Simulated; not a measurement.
Input and command of a plane-wave DFT calculation:

```yaml
crystal:
  lattice:
    - [-2.2929584803, 2.2929584803, 6.0161781909]
    - [2.2929584803, -2.2929584803, 6.0161781909]
    - [2.2929584803, 2.2929584803, -6.0161781909]
  atoms:
    - { symbol: Sr, position: [0.626, 0.626, 0.0] }
    - { symbol: Sr, position: [0.374, 0.374, 0.0] }
    - { symbol: In, position: [0.0, 0.0, 0.0] }
    - { symbol: Pd, position: [0.25, 0.75, 0.5] }
    - { symbol: Pd, position: [0.75, 0.25, 0.5] }
basis:
  ecutwfc: 420
kpoints:
  mp_grid: { grid: [6, 6, 6] }
hamiltonian:
  xc: pbe
scf:
  occupations: { method: gaussian, width: 0.1 }
  lower_state_search: "off"
output:
  forces: true
  stress: true
  eigenvalues: true
relax:
  adjacent_minimum: "off"
  f_tol: 0.04
  max_steps: 70
  cell: { stress_tol: 0.4 }
```

```bash
dft run input.yaml --threads 1 --pin off --max-ram 2560MiB --backend cpu --events-out ev --progress --plain --runs-dir out
```

Processor: Arm Neoverse V1, 1 thread, on a host shared with other jobs.

**Question.** Estimate time, memory and problem size.

**Answer.** About 3.6 min on 1 thread of Arm Neoverse V1, with other jobs on the host, peak memory 0.47 GiB. It solves 42 bands at 30 k points (the mesh reduced by symmetry) with about 2779 plane waves (on the last cell), in 144 SCF iterations over 20 ionic steps.
